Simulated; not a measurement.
The relaxed structure here is a generated cell of Ge: the first start was made by placing the elements on the sites of a structure type, and the end was not matched to a known phase here, so it may be hypothetical. Known forms of Ge include space group No. 227.

One stationary structure of Ge. These are PBE (plane waves to 420 eV, PAW, scalar-relativistic) values and carry that method's errors.

```cif
data_Ge
_chemical_formula_sum 'Ge1'
_space_group_name_H-M_alt 'P 1'
_space_group_IT_number 1
_cell_length_a 2.71221
_cell_length_b 2.71221
_cell_length_c 2.71221
_cell_angle_alpha 90.000
_cell_angle_beta 90.000
_cell_angle_gamma 90.000
loop_
_space_group_symop_operation_xyz
  'x, y, z'
loop_
_atom_site_label
_atom_site_type_symbol
_atom_site_fract_x
_atom_site_fract_y
_atom_site_fract_z
_atom_site_occupancy
Ge1 Ge 0.50000 0.50000 0.50000 1
```

Question: Find the space group and the Wyckoff positions (tolerance 0.01 Å).

Answer: Space group Pm-3m (No. 221); a = 2.712 Å, b = 2.712 Å, c = 2.712 Å, α = 90.00°, β = 90.00°, γ = 90.00°

```json
[
 {"atom": "Ge", "site": "1b", "symmetry": "m-3m", "x": "0.5000", "y": "0.5000", "z": "0.5000"}
]
```

This is the AFLOW prototype A_cP1_221_a (A_h).

Question: Give the shortest distances between elements (the closest pairs, up to four, under 3.6 Å).

Answer: Ge–Ge 2.71 Å.

The volume per atom comes out as 19.95 Å³. The band gap is zero (metallic). The density of states at the Fermi level is about 0.54 states/eV/atom (0.05 eV Fermi–Dirac broadening, 17×17×17 k-mesh).

No spin polarisation in the result.

The run could not lose the symmetry of its start: the end is stationary, and may be a saddle point rather than a minimum.
